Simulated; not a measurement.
Input file for the program:

Input:
```yaml
crystal:
  lattice:
    - [4.4471599543, 0.0, 0.0]
    - [-2.2235799771, 3.8513534951, 0.0]
    - [0.0, 0.0, 3.6781145546]
  atoms:
    - { symbol: Sm, position: [0.0, 0.0, 0.0], spin: 6.01 }
    - { symbol: Ga, position: [0.3333333333, 0.6666666667, 0.5], spin: 0.0 }
    - { symbol: Ga, position: [0.6666666667, 0.3333333333, 0.5], spin: 0.0 }
kpoints:
  mp_grid: { grid: [11, 11, 11] }
basis: { xc_grid: 2 }
hamiltonian:
  xc: pbesol
  pseudopotentials: { kind: paw }
magnetization: { spin_polarized: true }
scf:
  occupations: { method: gaussian, width: 0.1 }
checkpoint: { read: metal.run }
output: { write_density: true, elf: true, volumetric_format: npy }
```

Output (shortened):

```
Pseudopotential: Sm, paw, valence charge 16
Pseudopotential: Ga, paw, valence charge 13
Functional definition: PBEsol
Crystal: 3 atoms, lattice volume = 62.997 Å³
Basis set: ecut = 420 eV, 1267 PW (Γ), exchange–correlation on 60×60×50 points (8 copies of the dense FFT grid, shifted against one another)
Bands: 33, of which v1, the nominal top of the filled ones, is band 21 counted from 1 (20 counted from 0)
Symmetry: 24 space group operations
Space group: P6/mmm (ITA 191), of the structure as read, at distance tolerance 4.0e-5 Å
k-points: 96 of 1331
Stability of the state it starts from, as read at its close in the collinear treatment …
Starting moments: Σ|m| = 6.01 μB on 1 of 3 sites; this step starts from the density that it was given
iter 1 solved again at ethr=6.27e-9 eV; its pass at ethr=3.10e-3 eV (dr2=2.63e-6 eV) is discarded
SCF iter   1: F=—  HF=-15632.945724 eV  |F-HF|=—  |Δ(HF+E_count)|=         —  Δρ=7.42e-8 (↑7.42e-8 ↓2.62e-8)  dr2=5.71e-12  dr2_m=5.78e-13  M=6.051 μB ∫|m|=6.092 μB  β_m=0.30  ethr=6.27e-9  ⟨swp⟩=3.4  Hψ=45892  notcnv=0
preconditioner: auto → Kerker (q_TF=auto, 2.550 Å⁻¹)
spin=Collinear: Kerker preconditioning applied to the charge; magnetization (m = ρ↑ − ρ↓) channel mixes plain (no charge-response kernel on spin).
SCF iter   2: F=-15632.945724 eV  HF=-15632.945724 eV  |F-HF|=2.55e-11  |Δ(HF+E_count)|=   1.62e-8  Δρ=1.92e-7 (↑1.92e-7 ↓1.81e-8)  dr2=2.48e-11  dr2_m=5.19e-12  M=6.051 μB ∫|m|=6.092 μB  ethr=1.00e-12  ⟨swp⟩=5.9  Hψ=21951  notcnv=0
SCF 1 converged in 2 iterations: F = -15632.945724 eV  dr2 = 2.48e-11
this state was not tested for a lower state beside it, because too few of the mixer's solves of this state at the end of the SCF gave a reading for the test …
SCF converged after 2 iterations
Magnetization: 6.0505 μB (24.0253 up, 17.9747 down)
Absolute magnetization: 6.0925 μB (∫|ρ↑−ρ↓|, with the PAW one-centre terms)
Spin contamination: 0.0526 ħ² per cell (⟨S²⟩ above its minimum at these occupations)
Per-site moments (μB) at R_I (Å): [(5.648228240028962, 1.3027780701243916), (0.009208254005163516, 1.0591222111547884), (0.009208254005163567, 1.0591222111547884)]
Free energy (F): -15632.945724 eV
Harris-Foulkes:  -15632.945724 eV  (|F-HF|=2.55e-11)
Internal energy: -15632.893520 eV  (E = F + TS)
E sigma→0 (E₀):  -15632.919622 eV
Entropy (-TS):   -0.052204 eV (-17.401 meV/atom)
Fermi energy:    11.933803 eV
--- Per-component energies (eV) ---
  E_band       = -11.417374
  E_kinetic    = 571.779929
  E_local      = -4942.180743  (includes V_loc(G=0)·N_el)
  E_nonlocal   = 1244.841322
  E_hartree    = 2227.444708
  E_xc         = -315.732747
  E_vxc        = -312.942061  (∫ρ·V_xc dr)
  E_paw        = -10018.673094  (= ΣΔE_a)
  E_vpaw       = -1027.804830  (= ΣTr[D̂ρ^β])
  E_aug_tail   = -0.000235  (compensation charges beyond the density's cutoff)
  E_ewald      = -4402.610373
  E_core_change = 2.237714  (= ΣΔE_core)
  E_smearing   = -0.052204  (= −TS)
  E_closure    =  0.000000  (closes the sum)
  Σ components = -15632.945724   (vs F -15632.945724, Δ=0.00e0)
  [band-id]    e_kinetic+e_local+e_nonlocal+2·e_hartree+e_vxc+e_vpaw+e_augmentation_tail = -11.417203   (vs E_band -11.417374, Δ=1.71e-4)
--- Band table (eV; the first three rows and the last of 192) ---
  k-point 0 ↑: bands = ["-27.7675", "-7.3398", "-7.3398", "-7.2061", "-2.8991", "-2.8063", "-2.8063", "-2.7928", "-2.7928", "-2.6500", "-2.6500", "-2.6144", "-2.6144", "-2.5972", "2.3276", "10.2046", "10.2046", "10.7615", "11.4469", "11.6977", "11.7046", …
  k-point 1 ↑: bands = ["-27.7650", "-7.3344", "-7.3344", "-7.2556", "-2.8946", "-2.8064", "-2.8064", "-2.7948", "-2.7948", "-2.6541", "-2.6541", "-2.6118", "-2.6118", "-2.5935", "2.4364", "10.2774", "10.2774", "10.8224", "11.3322", "11.6160", "11.7078", …
  k-point 2 ↑: bands = ["-27.7583", "-7.3848", "-7.3200", "-7.3200", "-2.8826", "-2.8070", "-2.8070", "-2.7998", "-2.7998", "-2.6631", "-2.6631", "-2.6068", "-2.6068", "-2.5835", "2.7456", "10.4803", "10.4803", "10.6306", "10.9965", "11.5345", "11.7095", …
  k-point 95 ↓: bands = ["-25.1743", "-5.8075", "-5.4823", "-5.4552", "-2.9679", "-2.8645", "-2.8438", "-2.8391", "-2.6822", "-2.6655", "-2.5846", "-2.5693", "-2.5588", "-2.4319", "5.4504", "6.0386", "10.4256", "10.9389", "10.9400", "14.7723", "15.0438", …
```

Cost: about 25 core-seconds (a rough figure) on shared cores.

The workflow started from an entry of the Crystallography Open Database (COD). Its standing as an ambient phase is unchecked. The cell was relaxed with PBEsol under the symmetry of its start; whether a distortion lowers the energy is not shown. Its c axis (3.678 Å) came out much shorter than a (4.447 Å), whereas in the known ambient AlB2-type SmGa2 the two are nearly equal, so this flattened cell should not be taken for that phase's geometry. The final state is ferromagnetic, the only order run, not a proven ground state. The cell computed holds one magnetic atom, so no antiferromagnetic order was within reach. The 4f shell is in the valence, and the state reached may lie above the lowest one. The program gave a warning on the electronic state, which may not be the lowest. No Hubbard U is applied. Spin–orbit coupling is left out wherever it is not named.

Potentials: the later of the program's two PAW sets.

The program is a plane-wave DFT code.
